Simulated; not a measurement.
Input:

Input:
```yaml
crystal:
  lattice:
    - [3.2640813231, 0.0, 0.0]
    - [-1.6320406616, 2.8553306524, 0.0]
    - [0.0, 0.0, 36.0]
  periodic: [true, true, false]
  atoms:
    - { symbol: F, position: [0.3333333333, 0.6666666667, 0.4308609914] }
    - { symbol: Zr, position: [0.6666666667, 0.3333333333, 0.4677275371] }
    - { symbol: N, position: [0.0, 0.0, 0.5] }
    - { symbol: Zr, position: [0.3333333333, 0.6666666667, 0.5322724629] }
    - { symbol: F, position: [0.6666666667, 0.3333333333, 0.5691390086] }
kpoints:
  mp_grid: { grid: [24, 24, 1] }
basis: { xc_grid: 2 }
hamiltonian:
  xc: pbe
  pseudopotentials: { kind: paw }
scf:
  occupations: { method: gaussian, width: 0.05 }
relax:
  f_tol: 0.005
  max_steps: 150
output:
  eigenvalues: true
  stress: true
  write_potential: true
  volumetric_format: []
```

Output (shortened):

```
WARN output.stress: scf.convergence.dr2_threshold = 2.5e-8 eV (the default of a walk held to its f_tol) is looser than the 5e-10 eV advised for a printed …
Pseudopotential: F, paw, valence charge 7
Pseudopotential: Zr, paw, valence charge 12
Pseudopotential: N, paw, valence charge 5
Functional definition: PBE
Crystal: 5 atoms, lattice volume = 335.521 Å³
Basis set: ecut = 420 eV, 6681 PW (Γ), exchange–correlation on 48×48×486 points (8 copies of the dense FFT grid, shifted against one another)
Bands: 27, of which v1, the nominal top of the filled ones, is band 22 counted from 1 (21 counted from 0)
Symmetry: 4 space group operations
Space group: C2/m (ITA 12), of the structure as read, at distance tolerance 6.9e-5 Å
k-points: 157 of 576
SCF iter   1: F=—  HF=-10375.187744 eV  |F-HF|=—  |Δ(HF+E_count)|=         —  Δρ=2.22e-3  dr2=1.36e-2  ethr=1.77e-3  ⟨swp⟩=12.0  Hψ=30479  notcnv=0
preconditioner: auto → LDOS
SCF iter   2: F=—  HF=-10375.189155 eV  |F-HF|=—  |Δ(HF+E_count)|=   1.41e-3  Δρ=2.00e-3  dr2=8.39e-3  ethr=3.17e-5  ⟨swp⟩=3.7  Hψ=13449  notcnv=0  defer=178
SCF iter   3: F=—  HF=-10375.186851 eV  |F-HF|=—  |Δ(HF+E_count)|=   2.30e-3  Δρ=3.60e-4  dr2=2.98e-4  ethr=1.95e-5  ⟨swp⟩=3.2  Hψ=9772  notcnv=0  defer=178
SCF iter   4: F=—  HF=-10375.186888 eV  |F-HF|=—  |Δ(HF+E_count)|=   3.70e-5  Δρ=5.61e-5  dr2=1.01e-5  ethr=6.94e-7  ⟨swp⟩=3.2  Hψ=8316  notcnv=0  defer=178
SCF iter   5: F=—  HF=-10375.186896 eV  |F-HF|=—  |Δ(HF+E_count)|=   8.18e-6  Δρ=2.34e-5  dr2=1.44e-6  ethr=2.35e-8  ⟨swp⟩=3.4  Hψ=9527  notcnv=0  defer=178
iter 6 did not close the SCF: its close was put off until two iterations running show no level that it waits for move by more than its bar …
SCF iter   6: F=-10375.186898 eV  HF=-10375.186898 eV  |F-HF|=3.33e-7  |Δ(HF+E_count)|=   1.38e-6  Δρ=6.39e-6  dr2=1.58e-7  ethr=1.45e-9  ⟨swp⟩=26.4  Hψ=53904  notcnv=0
iter 7 did not close the SCF: its close was put off until two iterations running show no level that it waits for move by more than its bar …
SCF iter   7: F=-10375.186898 eV  HF=-10375.186898 eV  |F-HF|=5.49e-8  |Δ(HF+E_count)|=   3.35e-7  Δρ=1.37e-6  dr2=5.65e-9  ethr=3.68e-10  ⟨swp⟩=13.6  Hψ=42758  notcnv=0
SCF iter   8: F=-10375.186898 eV  HF=-10375.186898 eV  |F-HF|=7.34e-9  |Δ(HF+E_count)|=   4.86e-8  Δρ=3.15e-7  dr2=2.88e-10  ethr=1.31e-11  ⟨swp⟩=10.9  Hψ=37268  notcnv=0
SCF 1 converged in 8 iterations: F = -10375.186898 eV  dr2 = 2.88e-10
relax step   1: F+E_penalty+E_count = -10375.18689801 eV  Δ(F+E_penalty+E_count) = +0.000e0 eV  max|allowed force component| = 7.972e-2 eV/Å  Δτ_max = 0.0000 Å  (8 SCF iters, dr2 threshold 6.25e-7 eV, accepted)
Crystal: 5 atoms, lattice volume = 335.521 Å³
iter 1 solved again at ethr=1.40e-5 eV; its pass at ethr=3.10e-3 eV (dr2=6.00e-3 eV) is discarded
SCF iter   1: F=—  HF=-10375.188567 eV  |F-HF|=—  |Δ(HF+E_count)|=         —  Δρ=1.24e-3  dr2=5.61e-3  ethr=1.40e-5  ⟨swp⟩=3.0  Hψ=15870  notcnv=0  defer=174
preconditioner: auto → LDOS
SCF iter   2: F=—  HF=-10375.187726 eV  |F-HF|=—  |Δ(HF+E_count)|=   8.41e-4  Δρ=8.02e-4  dr2=2.21e-3  ethr=1.31e-5  ⟨swp⟩=3.6  Hψ=9936  notcnv=0  defer=174
SCF iter   3: F=—  HF=-10375.187260 eV  |F-HF|=—  |Δ(HF+E_count)|=   4.67e-4  Δρ=1.93e-4  dr2=1.24e-4  ethr=5.13e-6  ⟨swp⟩=3.0  Hψ=7372  notcnv=0  defer=174
SCF iter   4: F=—  HF=-10375.187201 eV  |F-HF|=—  |Δ(HF+E_count)|=   5.93e-5  Δρ=3.86e-5  dr2=4.70e-6  ethr=2.88e-7  ⟨swp⟩=3.1  Hψ=7970  notcnv=0  defer=173
SCF iter   5: F=—  HF=-10375.187204 eV  |F-HF|=—  |Δ(HF+E_count)|=   3.55e-6  Δρ=1.36e-5  dr2=4.75e-7  ethr=1.09e-8  ⟨swp⟩=3.6  Hψ=9681  notcnv=0  defer=173
iter 6 did not close the SCF: its close was put off until two iterations running show no level that it waits for move by more than its bar …
SCF iter   6: F=-10375.187205 eV  HF=-10375.187205 eV  |F-HF|=8.39e-8  |Δ(HF+E_count)|=   6.93e-7  Δρ=3.72e-6  dr2=6.08e-8  ethr=9.24e-10  ⟨swp⟩=25.9  Hψ=52557  notcnv=0
iter 7 did not close the SCF: its close was put off until two iterations running show no level that it waits for move by more than its bar …
SCF iter   7: F=-10375.187205 eV  HF=-10375.187205 eV  |F-HF|=5.53e-8  |Δ(HF+E_count)|=   5.06e-8  Δρ=1.35e-6  dr2=2.81e-9  ethr=1.41e-10  ⟨swp⟩=12.5  Hψ=40168  notcnv=0
SCF iter   8: F=-10375.187205 eV  HF=-10375.187205 eV  |F-HF|=2.71e-9  |Δ(HF+E_count)|=   5.33e-8  Δρ=5.71e-7  dr2=6.66e-10  ethr=6.54e-12  ⟨swp⟩=11.8  Hψ=38383  notcnv=0
SCF 2 converged in 8 iterations: F = -10375.187205 eV  dr2 = 6.66e-10
relax step   2: F+E_penalty+E_count = -10375.18720495 eV  Δ(F+E_penalty+E_count) = -3.069e-4 eV  max|allowed force component| = 1.328e-1 eV/Å  Δτ_max = 0.0245 Å  (8 SCF iters, dr2 threshold 3.97e-7 eV, accepted)
Crystal: 5 atoms, lattice volume = 335.521 Å³
SCF iter   1: F=—  HF=-10375.188823 eV  |F-HF|=—  |Δ(HF+E_count)|=         —  Δρ=5.71e-4  dr2=1.14e-3  ethr=2.54e-5  ⟨swp⟩=2.2  Hψ=9308  notcnv=0  defer=172
preconditioner: auto → LDOS
SCF iter   2: F=—  HF=-10375.188636 eV  |F-HF|=—  |Δ(HF+E_count)|=   1.87e-4  Δρ=3.92e-4  dr2=5.50e-4  ethr=2.65e-6  ⟨swp⟩=4.2  Hψ=11070  notcnv=0  defer=172
SCF iter   3: F=—  HF=-10375.188513 eV  |F-HF|=—  |Δ(HF+E_count)|=   1.23e-4  Δρ=9.39e-5  dr2=2.90e-5  ethr=1.28e-6  ⟨swp⟩=2.3  Hψ=6182  notcnv=0  defer=172
iter 4 did not close the SCF: its close was put off until two iterations running show no level that it waits for move by more than its bar …
SCF iter   4: F=-10375.188512 eV  HF=-10375.188511 eV  |F-HF|=1.12e-6  |Δ(HF+E_count)|=   1.38e-6  Δρ=1.73e-5  dr2=8.81e-7  ethr=2.56e-9  ⟨swp⟩=24.4  Hψ=60000  notcnv=0
SCF iter   5: F=-10375.188513 eV  HF=-10375.188512 eV  |F-HF|=1.76e-7  |Δ(HF+E_count)|=   1.23e-6  Δρ=5.92e-6  dr2=8.71e-8  ethr=2.05e-9  ⟨swp⟩=14.5  Hψ=45649  notcnv=0
SCF 3 converged in 5 iterations: F = -10375.188513 eV  dr2 = 8.71e-8
relax step   3: F+E_penalty+E_count = -10375.18851267 eV  Δ(F+E_penalty+E_count) = -1.308e-3 eV  max|allowed force component| = 6.728e-3 eV/Å  Δτ_max = 0.0102 Å  (5 SCF iters, dr2 threshold 1.10e-6 eV, accepted)
Crystal: 5 atoms, lattice volume = 335.521 Å³
SCF iter   1: F=—  HF=-10375.188564 eV  |F-HF|=—  |Δ(HF+E_count)|=         —  Δρ=5.48e-5  dr2=8.86e-6  ethr=3.53e-7  ⟨swp⟩=2.0  Hψ=8561  notcnv=0
preconditioner: auto → LDOS
SCF iter   2: F=—  HF=-10375.188531 eV  |F-HF|=—  |Δ(HF+E_count)|=   3.30e-5  Δρ=2.61e-5  dr2=1.61e-6  ethr=2.06e-8  ⟨swp⟩=4.2  Hψ=11840  notcnv=0
SCF iter   3: F=—  HF=-10375.188531 eV  |F-HF|=—  |Δ(HF+E_count)|=   1.19e-8  Δρ=7.04e-6  dr2=1.42e-7  ethr=3.75e-9  ⟨swp⟩=3.5  Hψ=8899  notcnv=0
SCF iter   4: F=-10375.188531 eV  HF=-10375.188531 eV  |F-HF|=4.34e-8  |Δ(HF+E_count)|=   6.51e-8  Δρ=1.80e-6  dr2=7.57e-9  ethr=5.81e-11  ⟨swp⟩=19.9  Hψ=47023  notcnv=0
SCF 4 converged in 4 iterations: F = -10375.188531 eV  dr2 = 7.57e-9
relax step   4: F+E_penalty+E_count = -10375.18853137 eV  Δ(F+E_penalty+E_count) = -1.870e-5 eV  max|allowed force component| = 3.301e-3 eV/Å  Δτ_max = 0.0013 Å  (4 SCF iters, accepted)
WARN: The output density's exchange-correlation potential varies sharply where the density is thin …
the relaxation is at rest under the 4 symmetry operations that the run kept from its start: a minimum is not shown …
SCF converged after 4 iterations
Stability not checked: this state was not tested for a lower state beside it, because too few of the mixer's solves of this state at the end of the SCF gave a …
Free energy (F): -10375.188531 eV
Harris-Foulkes:  -10375.188531 eV  (|F-HF|=4.34e-8)
Internal energy: -10375.186532 eV  (E = F + TS)
E sigma→0 (E₀):  -10375.187532 eV
Entropy (-TS):   -0.001999 eV (-0.400 meV/atom)
Fermi energy:    -3.591754 eV
--- Per-component energies (eV) ---
  E_band       = -954.183701
  E_kinetic    = 1217.625590
  E_local      = -128147.500750  (includes V_loc(G=0)·N_el)
  E_nonlocal   = 350.444737
  E_hartree    = 63301.817587
  E_xc         = -546.666990
  E_vxc        = -667.809365  (∫ρ·V_xc dr)
  E_paw        = -6435.519701  (= ΣΔE_a)
  E_vpaw       = -310.585490  (= ΣTr[D̂ρ^β])
  E_aug_tail   = 0.004230  (compensation charges beyond the density's cutoff)
  E_ewald      = 59884.608765
  E_smearing   = -0.001999  (= −TS)
  E_closure    =  0.000000  (closes the sum)
  Σ components = -10375.188531   (vs F -10375.188531, Δ=0.00e0)
  [band-id]    e_kinetic+e_local+e_nonlocal+2·e_hartree+e_vxc+e_vpaw+e_augmentation_tail = -954.185875   (vs E_band -954.183701, Δ=-2.17e-3)
--- Forces (eV/Å), atoms counted from 1 ---
  atom   1  F      0.00000000     0.00295320     0.00034813
  atom   2  Zr     0.00000000     0.00330085     0.00032902
  atom   3  N      0.00000000     0.00000000     0.00000000
  atom   4  Zr     0.00000000    -0.00330085    -0.00032902
  atom   5  F      0.00000000    -0.00295320    -0.00034813
  max |Σ_I F_I| component: 4.34e-19 eV/Å
--- 2D stress c σ (N/m, compression-positive) ---
        1.373172       0.000000       0.000000
        0.000000       0.606812       0.000000
        0.000000       0.000000       0.000000
  P = ½ c Tr σ = 0.9900 N/m
--- Band table (eV; the first three rows and the last of 157) ---
  k-point 0: bands = ["-53.5753", "-53.4132", "-32.4555", "-31.6770", "-31.3391", "-31.3315", "-31.2184", "-31.2047", "-29.1908", "-29.0005", "-19.4093", "-12.0121", "-11.2358", "-11.2002", "-11.1231", "-10.9250", "-10.9015", "-9.3653", "-8.9915", "-8.9416", …
  k-point 1: bands = ["-53.5733", "-53.4124", "-32.4473", "-31.6898", "-31.3398", "-31.3367", "-31.2413", "-31.2051", "-29.1811", "-29.0009", "-19.4053", "-11.9858", "-11.3017", "-11.1935", "-11.0538", "-10.9493", "-10.9021", "-9.3532", "-9.0250", "-8.9475", …
  k-point 2: bands = ["-53.5674", "-53.4101", "-32.4233", "-31.7283", "-31.3515", "-31.3451", "-31.3022", "-31.2067", "-29.1549", "-29.0021", "-19.3939", "-11.9105", "-11.3842", "-11.1748", "-11.0234", "-10.9583", "-10.9040", "-9.3235", "-9.1132", "-8.9629", …
  k-point 156: bands = ["-53.4336", "-53.3818", "-32.2698", "-32.2613", "-31.8230", "-31.6886", "-31.5005", "-31.3213", "-29.0430", "-28.9822", "-19.2200", "-11.6631", "-11.5426", "-11.1543", "-11.1132", "-11.0232", "-10.9979", "-9.4469", "-9.3686", …
--- Relaxed structure (4 steps of the walk, 4 accepted, 0 SCFs on fresh bases) ---
  F+E_penalty+E_count = -10375.18853137 eV   max|allowed force component| = 3.301e-3 eV/Å
  cell:  # Å, volume = 335.5211 Å³
    - [3.2640813231, 2.857876944324111e-11, 0.0]
    - [-1.632040661575, 2.8553306523857107, 0.0]
    - [0.0, 0.0, 36.0]
  atoms:
    - { symbol: F, position: [0.3347213082570528, 0.6694426165141055, 0.43050847147362736] }
    - { symbol: Zr, position: [0.6674098869797658, 0.3348197739595316, 0.46755101902340257] }
    - { symbol: N, position: [0.0, -9.614614375929096e-43, 0.5000000000000001] }
    - { symbol: Zr, position: [0.33259011302023417, 0.6651802260404683, 0.5324489809765975] }
    - { symbol: F, position: [0.6652786917429473, 0.3305573834858944, 0.5694915285263727] }
```

Cost: roughly 7 core-minutes on shared cores.

This run is a variant of the relaxed cell: strain -1 % along x, +0 % along y, atoms relaxed.

The layer was typed in or built on a layer type; whether it exists free-standing was not checked. The strained cell keeps its size and symmetry.

Potentials: the later of the program's two PAW sets.

The program is a plane-wave DFT code.
